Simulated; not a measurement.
## Sb2Pt: gradients before and after relaxing the atoms

Start: a structure deposited in the COD (the entry's cell lengths or inner coordinates differ somewhat from later room-temperature determinations).

Space group Pa-3 (No. 205); a = 6.4400 Å.

| site | Wyckoff | site symmetry | x | y | z |
| --- | --- | --- | --- | --- | --- |
| Sb | 8c | .3. | 0.3750 | 0.3750 | 0.3750 |
| Pt | 4a | .-3. | 0.0000 | 0.0000 | 0.0000 |

One atom of each set is listed.

Computed with an electronic-structure code: DFT, PBE, plane waves and PAW, scalar-relativistic, 420 eV cutoff, Γ-centred 5×5×5 k-points, Fermi–Dirac smearing 0.05 eV.

The largest force at the start is 0.094 eV/Å. Relaxing the ions at fixed cell moves them by 0.006 Å at most (atom 1, Sb) and 0.005 Å rms. End positions:

Sb (0.3745, 0.3745, 0.3745)
Pt (0.0000, 0.0000, 0.0000)

| site | moved (Å) | first shell before | first shell after | V_zz before (10²¹ V/m²) | η before |
| --- | --- | --- | --- | --- | --- |
| Sb | 0.006 | 3 Pt at 2.67 Å, 1 Sb at 2.79 Å | 3 Pt at 2.67 Å, 1 Sb at 2.80 Å | 6.33 | 0.00 |
| Pt | 0.000 | 6 Sb at 2.67 Å | 6 Sb at 2.67 Å | -6.99 | 0.00 |

(1) What are V_zz and η after the relaxation?

Results:

(1) 

```tsv
site	V_zz after	η after	change of V_zz
Sb	6.57	0.00	+0.24
Pt	-6.99	0.00	0.00
```

The largest change of V_zz is on Sb, from 6.33 to 6.57. In per cent, |V_zz| changes by +4 on Sb, 0 on Pt (all sites that start above 2).

At this cell the PBE pressure is 6 GPa, so with PBE the cell would grow if it were relaxed. With no gap above 0.1 eV, as in a metal, the gradients can converge slowly in k. Spin–orbit coupling is left out, which by the program's warning shifts gradients at and beside heavy atoms such as Pt by some per cent, and by up to a factor of two. With these PAW files V_zz is typically within 2 to 3 % of all-electron values, but misses above 10 % occur on Sb.

Of two timed runs behind this (inputs of 12 atoms), the shorter took 26 s of wall time and the longer 52 s, on one thread of Arm Neoverse V2. Launch command: `dft run input.yaml --threads 1 --pin off --max-ram 3072MiB --backend cpu --events-out ev --progress --plain --runs-dir out`. The hosts were shared, so the times are rough. The program was a development build.
